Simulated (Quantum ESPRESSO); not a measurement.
# Electric field gradients in BeBr₂ (changed cell)

```xyz
6
Lattice="-2.8952 5.3430 2.7231 2.8952 -5.3430 2.7231 2.8952 5.3430 -2.7231" Properties=species:S:1:pos:R:3 pbc="T T T"
Be     0.0000     0.0000     1.3616
Be     0.0000     0.0000     4.0847
Br     1.2124     1.2102     0.0000
Br     1.6829     4.1327     2.7231
Br     1.2124    -1.2102     2.7231
Br     1.6829     6.5532     0.0000
```
The cell was made here from a computed Materials Project entry: strained by -2 % along the third axis of the standard frame and by +1 % across it, atoms relaxed (PBE without dispersion, pw.x of a modified build of Quantum ESPRESSO, symmetry kept). The parent is BeBr2 in Ibam; whether this form has been observed was not checked. Stability against distortions was not tested.

Computed: field gradients by PBE PAW (JTH datasets; density from pw.x of Quantum ESPRESSO, gradients reconstructed from it by a script), 20 Ha, k-mesh 6×6×6 through Γ.

| site | site symmetry | Vzz (10²¹ V/m²) | η_Q | ∣C_Q∣ (MHz) |
|---|---|---|---|---|
| Be (atoms 1, 2) | 222 | under 0.2 | – | under 0.25 (⁹Be) |
| Br (atoms 3, 4, 5, 6) | m | -23.34 | 0.25 | 177 (⁷⁹Br) |

Quadrupole moments taken as inputs (sizes, barn, from the tables of PySCF and pymatgen): ⁹Be 0.0529, ⁷⁹Br 0.313.

Convention: |Vzz| is the largest principal value, η_Q = (Vxx − Vyy)/Vzz, |C_Q| = |eQVzz/h|. Cores are frozen. Against all-electron runs on small test molecules, this scheme's |Vzz| missed by −5 % on Br. The structure is static (0 K, no zero-point motion).
